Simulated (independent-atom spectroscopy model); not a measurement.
**X-ray fluorescence of Cs₅Tl₁₁Cd₂**

Material: Cs₅Tl₁₁Cd₂, density 7.389 g/cm³ (from a DFT-relaxed cell). Calculated with the Sherman equation for a thick sample under monochromatic light: primary fluorescence only, ideal detector. Only a fixed set of main lines is modelled (Kα, Kβ; from Sc Lℓ, Lη, Lα, Lβ1-4,6,15, Lγ1-3; from Gd Mα and Mβ, which are rough), and Siegbahn partners within 80 eV are merged at their weighted mean. Lines under 1 keV or 0.3 % are left out.

Conditions: 15 keV photons, incidence 60°, take-off 40° from the surface.

```
energy (keV)  assignment  relative intensity  depth (μm)
       2.270    Tl Mα1,2                 3.0        0.73
       2.362       Tl Mβ                 2.0        0.80
       4.285    Cs Lα1,2                0.79        0.89
       4.620      Cs Lβ1                0.53         1.0
       4.690    Cs Lβ3,4                0.30         1.1
       8.953       Tl Lℓ                 4.6         3.2
      10.172      Tl Lα2                11.2         3.9
      10.268      Tl Lα1               100.0         4.0
      10.994       Tl Lη                 2.2         4.4
      11.812      Tl Lβ6                 1.7         4.8
      12.213      Tl Lβ1                91.0         5.0
      12.269   Tl Lβ2,15                26.9         5.0
      14.291      Tl Lγ1                16.2         4.4
```

The depth is the 1/e sampling depth of each line in this geometry.

No peak is listed for Cd: its lines are not excited, lie outside the range or fall under the cut.
